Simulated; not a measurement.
Cs3Yb, settings compared

input.yaml:

```yaml
crystal:
  lattice:
    - [10.84644316, 0.0, 0.0]
    - [0.0, 5.42322158, 0.0]
    - [0.0, 0.0, 5.42322158]
  atoms:
    - { symbol: Yb, position: [0.0, 0.0, 0.0] }
    - { symbol: Yb, position: [0.5, 0.0, 0.0] }
    - { symbol: Cs, position: [0.0, 0.5, 0.5] }
    - { symbol: Cs, position: [0.5, 0.5, 0.5] }
    - { symbol: Cs, position: [0.25, 0.0, 0.5] }
    - { symbol: Cs, position: [0.75, 0.0, 0.5] }
    - { symbol: Cs, position: [0.25, 0.5, 0.0] }
    - { symbol: Cs, position: [0.75, 0.5, 0.0] }
kpoints:
  mp_grid: { grid: [2, 4, 4], shift: [0, 0, 0] }
magnetization:
  spin_polarized: true
scf:
  occupations: { method: fermi_dirac }
hamiltonian:
  pseudopotentials: { kind: paw }
  xc: pbe
basis:
  ecutwfc: 420
output:
  forces: true
  stress: true
  eigenvalues: true
```

Launch command:

```bash
dft run input.yaml --threads 1 --pin off --max-ram 2560MiB --backend cpu --events-out ev --progress --plain --runs-dir out
```

Origin of the cell: a known structure type with other elements, at an estimated volume, so it need not be a known compound.

The smearing width isn't typed, so it takes its default of 0.1 eV.

Output of this run (shortened):

```
Pseudopotentials: kind: paw
Pseudopotential: Yb, paw, valence charge 24, recommended cutoff 420 eV (normal), Yb.paw
Pseudopotential: Cs, paw, valence charge 9, recommended cutoff 420 eV (normal), Cs.paw
Functional definition: PBE
  exchange = pbe_x(kappa = kappa, mu = beta*pi^2/3)
  correlation = pbe_c(beta = beta)
Crystal: 8 atoms, lattice volume = 319.008 Å³
Basis set: ecut = 420 eV, 6201 PW (Γ), exchange–correlation on 150×80×80 points (8 copies of the dense FFT grid, shifted against one another)
Bands: 62, of which v1, the nominal top of the filled ones, is band 51 counted from 1 (50 counted from 0)
Symmetry: 32 space group operations
Space group: Pm-3m (ITA 221), of the structure as read, at distance tolerance 6.8e-5 Å
k-points: 12 of 32
[… 5 lines left out …]
Initial density: superposition of atomic densities (chi_scale 0.1, normalization cell)
Functional: x = pbe(κ = 0.804, μ = 0.219515), c = pbe(β = 0.066725)
SCF iter   1: F=—  HF=-61608.196116 eV  Δρ=9.75e-3  dr2=2.46e0  dr2_m=0.00e0  M=0.000 μB ∫|m|=0.000 μB
SCF iter   2: F=—  HF=-61608.158784 eV  Δρ=2.51e-2  dr2=7.73e0  dr2_m=0.00e0  M=0.000 μB ∫|m|=0.000 μB  recentre
SCF iter   3: F=—  HF=-61608.066595 eV  Δρ=8.88e-3  dr2=1.92e0  dr2_m=0.00e0  M=0.000 μB ∫|m|=0.000 μB
SCF iter   4: F=—  HF=-61607.923941 eV  Δρ=6.99e-3  dr2=1.32e0  dr2_m=0.00e0  M=0.000 μB ∫|m|=0.000 μB
SCF iter   5: F=—  HF=-61590.040717 eV  Δρ=2.87e-1  dr2=2.33e2  dr2_m=6.79e1  M=21.105 μB ∫|m|=21.107 μB
[… 27 lines left out …]
SCF iter  33: F=—  HF=-61607.665523 eV  Δρ=6.25e-5  dr2=6.11e-5  dr2_m=0.00e0  M=0.000 μB ∫|m|=0.000 μB  defer=10
SCF iter  34: F=—  HF=-61607.665519 eV  Δρ=2.00e-5  dr2=4.23e-6  dr2_m=0.00e0  M=0.000 μB ∫|m|=0.000 μB  defer=10
SCF iter  35: F=—  HF=-61607.665519 eV  Δρ=3.41e-6  dr2=1.67e-7  dr2_m=0.00e0  M=0.000 μB ∫|m|=0.000 μB  defer=10
SCF iter  36: F=—  HF=-61607.665519 eV  Δρ=4.36e-6  dr2=2.61e-7  dr2_m=0.00e0  M=0.000 μB ∫|m|=0.000 μB  defer=10
SCF iter  37: F=-61607.665519 eV  HF=-61607.665519 eV  Δρ=2.49e-6  dr2=9.57e-8  dr2_m=0.00e0  M=0.000 μB ∫|m|=0.000 μB
SCF 1 converged in 37 iterations: F = -61607.665519 eV  dr2 = 9.57e-8
SCF converged after 37 iterations
Magnetization: 0.0000 μB (51.0000 up, 51.0000 down)
Absolute magnetization: 0.0000 μB (∫|ρ↑−ρ↓|)
Spin contamination: 0.0000 ħ² per cell (⟨S²⟩ above its minimum at these occupations)
Per-site moments (μB) at R_I (Å): [(0.0, 1.581854), (0.0, 1.581854), (0.0, 1.581854), (0.0, 1.581854), (0.0, 1.581854), (0.0, 1.581854), (0.0, 1.581854), (0.0, 1.581854)]
Free energy (F): -61607.665519 eV
Harris-Foulkes:  -61607.665519 eV  (|F-HF|=7.75e-8)
Internal energy: -61607.235389 eV  (E = F + TS)
E sigma→0 (E₀):  -61607.450454 eV
Entropy (-TS):   -0.430130 eV (-53.766 meV/atom)
Fermi energy:    9.772308 eV
--- Per-component energies (eV) ---
  E_band       = -188.715494
  E_kinetic    = 1576.525877
  E_local      = -16140.804110  (includes V_loc(G=0)·N_el)
  E_nonlocal   = 1301.333302
  E_hartree    = 7076.700439
  E_xc         = -1375.946327
  E_vxc        = -1171.466729  (∫ρ·V_xc dr)
  E_paw        = -45118.850511  (= ΣΔE_a)
  E_vpaw       = 92.345667  (= ΣTr[D̂ρ^β])
  E_aug_tail   = -0.000002  (compensation charges beyond the density's cutoff)
  E_ewald      = -8926.194058
  E_smearing   = -0.430130  (= −TS)
  Σ components = -61607.665519   (vs F -61607.665519, Δ=0.00e0)
[… 4 lines left out …]
  atom   4  Cs     0.000000     0.000000    -0.000000
  atom   5  Cs     0.000000     0.000000     0.000000
  atom   6  Cs     0.000000     0.000000     0.000000
  atom   7  Cs     0.000000     0.000000     0.000000
  atom   8  Cs     0.000000     0.000000     0.000000
  max |Σ_I F_I| component: 0.0 eV/Å
--- Stress (GPa, compression-positive) ---
        7.016580       0.000000       0.000000
        0.000000       7.016581       0.000000
       -0.000000       0.000000       7.016581
  P = ⅓ Tr σ = 7.0166 GPa (70.166 kbar)
```

The same input was run again with these changes:

1. `scf.mixing.algorithm` default → msr1; `scf.mixing.beta` default → 0.5; `scf.mixing.ndim` default → 8
2. `scf.occupations.method` fermi_dirac → cold; `scf.occupations.width` default → 0.15; `crystal.symmetry` default → { detect: false }
3. `scf.initial_density.chi_scale` default → 0.3; `accuracy` default → low
4. `hamiltonian.hubbard` default → { sites: [{ species: Yb, l: f, u_eff: 1.0 }], double_counting: amf }; `basis.ecutrho_ratio` default → 8; `scf.occupations.method` fermi_dirac → tetrahedron

```tsv
run	end	SCF iterations	P (GPa)	max force component (eV/Å)	gap on mesh (eV)	moment (μB)	ΔE(σ→0) (meV/atom)
base	converged	37	7.02	0.000	none	0.00	0
1	converged	40	7.02	0.000	none	0.00	0.00
2	cut by time	87	–	–	–	–	–
3	converged	37	7.02	0.000	none	0.00	0.00
4	converged	45	7.19	0.000	none	0.02	–
```

Energies are compared only where functional, datasets, charge and starting cell are the same.

Caveats of the base run: f shells without a U or exact exchange are poorly placed; no spin-orbit coupling, though heavy elements are present; spin is on but no moment was typed.

Run 4: forces and stress under tetrahedra may miss the slope of the energy.

The base run ran for 79 s on 1 thread of AMD EPYC 7R13 Processor (Zen 3) (shared host), peak memory 0.93 GiB, from the program's own first density.
